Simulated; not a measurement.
Consider the following.

Au₂S:
```
Au2S
1.0
    5.32803     0.00000     0.00000
    0.00000     5.32803     0.00000
    0.00000     0.00000     5.32803
S Au
2 4
Cartesian
  0.00000   0.00000   0.00000
  2.66402   2.66402   2.66402
  1.33201   1.33201   3.99602
  1.33201   3.99602   1.33201
  3.99602   3.99602   3.99602
  3.99602   1.33201   1.33201
```

This is the PBE-relaxed structure.

Task: All from the unnamed program at the PBE level (PAW), unless another level is named. Estimate the band gap.

Result: 1.97 eV (direct).

Task: What about the formation energy from the elements (no fitted shifts)?

Result: -95 meV/atom.

Task: What about the valence-band maximum?

Result: at Γ.

Space group Pn-3m. The first step of the workflow began from a Materials Project structure, measured or hypothetical; the Crystallography Open Database files this formula in space group No. 224, but the cells were not matched. Its standing as an ambient phase is unchecked. The PBE relaxation kept the symmetry of its start; whether a distortion lowers the energy is not shown. The references are the lowest solids computed at this level, not always the standard phases. Scalar-relativistic: spin–orbit coupling is off unless named, which matters more the heavier the elements.

Potentials: the later of the program's two PAW sets.
